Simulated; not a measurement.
# Cs₂RuC₂NCl₃O₅, one structure, two calculations

Cell: a measured structure from the Crystallography Open Database (COD) whose atoms were relaxed with PBE, the cell held.

Space group P-1 (No. 2); a = 6.8497, b = 7.2981, c = 12.7495 Å, α = 87.54°, β = 80.05°, γ = 67.76°.

| site | Wyckoff | site symmetry | x | y | z |
| --- | --- | --- | --- | --- | --- |
| Cs1 | 2i | 1 | 0.3112 | 0.8542 | 0.0892 |
| Cs3 | 2i | 1 | 0.5684 | 0.6729 | 0.6425 |
| Ru | 2i | 1 | 0.1946 | 0.3065 | 0.7052 |
| C7 | 2i | 1 | 0.8788 | 0.5816 | 0.8601 |
| C9 | 2i | 1 | 0.0966 | 0.5857 | 0.8752 |
| N | 2i | 1 | 0.1198 | 0.1694 | 0.6239 |
| Cl13 | 2i | 1 | 0.2595 | 0.0449 | 0.8287 |
| Cl15 | 2i | 1 | 0.5622 | 0.1800 | 0.6274 |
| Cl17 | 2i | 1 | 0.1240 | 0.5943 | 0.5987 |
| O19 | 2i | 1 | 0.0637 | 0.0685 | 0.5794 |
| O21 | 2i | 1 | 0.8919 | 0.4476 | 0.7918 |
| O23 | 2i | 1 | 0.2624 | 0.4623 | 0.8123 |
| O25 | 2i | 1 | 0.1060 | 0.6972 | 0.9414 |
| O27 | 2i | 1 | 0.7086 | 0.6971 | 0.9093 |

One atom of each set is listed.

First run. All values are calculated (DFT, PBE, plane waves and PAW, scalar-relativistic, 420 eV cutoff, Γ-centred 6×5×3 k-points, Fermi–Dirac smearing 0.05 eV), not measured.

```json
{"site": "Cs1", "V_zz (10²¹ V/m²)": "-4.80", "η": "0.28"}
{"site": "Cs3", "V_zz (10²¹ V/m²)": "3.17", "η": "0.66"}
{"site": "Ru", "V_zz (10²¹ V/m²)": "4.92", "η": "0.27"}
{"site": "C7", "V_zz (10²¹ V/m²)": "2.93", "η": "0.69"}
{"site": "C9", "V_zz (10²¹ V/m²)": "2.92", "η": "0.71"}
{"site": "N", "V_zz (10²¹ V/m²)": "-1.96", "η": "0.16"}
{"site": "Cl13", "V_zz (10²¹ V/m²)": "21.2", "η": "0.07"}
{"site": "Cl15", "V_zz (10²¹ V/m²)": "19.57", "η": "0.11"}
{"site": "Cl17", "V_zz (10²¹ V/m²)": "19.48", "η": "0.01"}
{"site": "O19", "V_zz (10²¹ V/m²)": "8.57", "η": "0.07"}
{"site": "O21", "V_zz (10²¹ V/m²)": "10.12", "η": "0.26"}
{"site": "O23", "V_zz (10²¹ V/m²)": "10.12", "η": "0.27"}
{"site": "O25", "V_zz (10²¹ V/m²)": "-14.24", "η": "0.02"}
{"site": "O27", "V_zz (10²¹ V/m²)": "-13.75", "η": "0.14"}
```

Second run. The same atoms and settings, except that the functional is r2SCAN and the cutoff is 500 eV.

Q: What does the second run give?

A: 

| site | V_zz | η | change of V_zz |
| --- | --- | --- | --- |
| Cs1 | -5.06 | 0.26 | -0.26 |
| Cs3 | 3.46 | 0.67 | +0.29 |
| Ru | 4.40 | 0.31 | -0.52 |
| C7 | 3.37 | 0.61 | +0.44 |
| C9 | 3.33 | 0.65 | +0.41 |
| N | -2.55 | 0.14 | -0.59 |
| Cl13 | 20.4 | 0.08 | -0.84 |
| Cl15 | 18.67 | 0.13 | -0.90 |
| Cl17 | 18.61 | 0.01 | -0.87 |
| O19 | 8.85 | 0.07 | +0.28 |
| O21 | 10.53 | 0.26 | +0.41 |
| O23 | 10.53 | 0.27 | +0.41 |
| O25 | -14.82 | 0.03 | -0.58 |
| O27 | -14.35 | 0.14 | -0.60 |

The largest change of V_zz is on Cl15, from 19.57 to 18.67. In per cent, |V_zz| changes by +5 to +9 on Cs, -11 on Ru, +14 to +15 on C, +30 on N, -5 to -4 on Cl, +3 to +4 on O (all sites that start above 0.5).

Without spin–orbit coupling (the program notes it for Cs and Ru) the gradients can shift by some per cent, and by up to a factor of two, as the program warns. With these PAW files V_zz is typically within 2 to 3 % of all-electron values, but misses above 10 % occur on Ru.
For the second run: The largest force is 1.0 eV/Å, so the atoms aren't at the calculated equilibrium and relaxing them would move these values.

Cost: of two timed runs behind this (inputs of 28 atoms), the shorter needed 6.1 min of wall time and the longer 16 min, on 4 threads of Arm Neoverse N1. Launch command: `dft run input.yaml --threads 4 --pin off --max-ram 8192MiB --backend cpu --events-out ev --progress --plain --runs-dir out`. The hosts were shared, so the times are rough. The program was a development build.
